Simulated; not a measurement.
**Two-dimensional W₂ZrC₂O₂, first-principles data**

W$_{2}$ZrC$_{2}$O$_{2}$:
```xyz
7
Lattice="3.0227 0.0000 0.0000 -1.5114 2.6177 0.0000 0.0000 0.0000 42.0000" Properties=species:S:1:pos:R:3 pbc="T T F"
O      1.5114     0.8726    17.0834
W      0.0000     1.7452    18.2788
C      1.5114     0.8726    19.5384
Zr     0.0000     0.0000    21.0000
C      0.0000     1.7452    22.4616
W      1.5114     0.8726    23.7212
O      0.0000     1.7452    24.9166
```
Free-standing layer in the xy plane with vacuum along z and no interaction between images.

Method: PBE in a plane-wave PAW code. Lattice and atoms are relaxed at this level; other levels are named.

**Structure**

```
Property                                     Value
-------------------------------------  -----------
In-plane lattice                       a = 3.023 Å
Distance between the outermost nuclei       7.83 Å
```

**Electronic structure**

```
Property                                                                Result
----------------------------  ------------------------------------------------
Electronic character          no gap, with almost no states at the Fermi level
Work function                                                          6.22 eV
Gap with spin–orbit coupling                about 0.17 eV on the mesh and path
```

**Phonons**

```
Item                                               Value
-----------------------------  -------------------------
Highest zone-centre frequency                   762 cm⁻¹
Dynamical stability at Γ       no clearly imaginary mode
```

Space group P-3m1 (ordered double-metal MXene-type). The layer was typed in or built on a layer type; whether it exists free-standing was not checked. The PBE relaxation kept the symmetry of its start. No spin polarisation was allowed. No Hubbard U is applied. A small band overlap can be real or an error of a semilocal functional. As this level gives no gap, phonon frequencies hold no LO–TO term and depend on the k-mesh and smearing (Fermi–Dirac, 0.1 eV here). Scalar-relativistic: spin–orbit coupling is off unless named, which matters more the heavier the elements.

Potentials: the later of the program's two PAW sets.
